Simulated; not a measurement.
CaBr$_{2}$ in space group Pnnm (No. 58; Br on 4g, Ca on 2a) under volume change, DFT-PBE with PAW potentials, shape and atoms relaxed at each volume. On expansion the orthorhombic distortion almost vanishes: at the two largest volumes a and b are nearly equal and the structure is close to tetragonal rutile.

| V (Å³/atom) | E − E(relaxed) (meV/atom) | P (GPa) | gap on the k-mesh (eV) |
|---|---|---|---|
| 31.083 | 18.9 | 2.25 | 4.51 |
| 32.108 | 7.7 | 1.33 | 4.56 |
| 33.133 | 1.7 | 0.58 | 4.62 |
| 34.157 | 0.0 | 0.00 | 4.55 |
| 35.182 | 1.5 | -0.45 | 4.43 |
| 36.207 | 6.3 | -1.04 | 4.34 |
| 37.231 | 14.7 | -1.54 | 4.26 |

**Question.** What does a third-order Birch–Murnaghan fit give for V₀, B₀ and B′?

**Answer.** V₀ = 34.16 Å³/atom, B₀ = 20.0 GPa, B′ ≈ 3. The fit spans the change from the orthorhombic to the nearly tetragonal structure, so B₀ and B′ are effective values over this range, and B′ is only roughly determined.

The workflow started from an entry of the Crystallography Open Database (COD). Its standing as an ambient phase is unchecked. The PBE relaxation kept the symmetry of its start; whether a distortion lowers the energy is not shown. Spin–orbit coupling is left out wherever it is not named.

Potentials: the later of the program's two PAW sets.
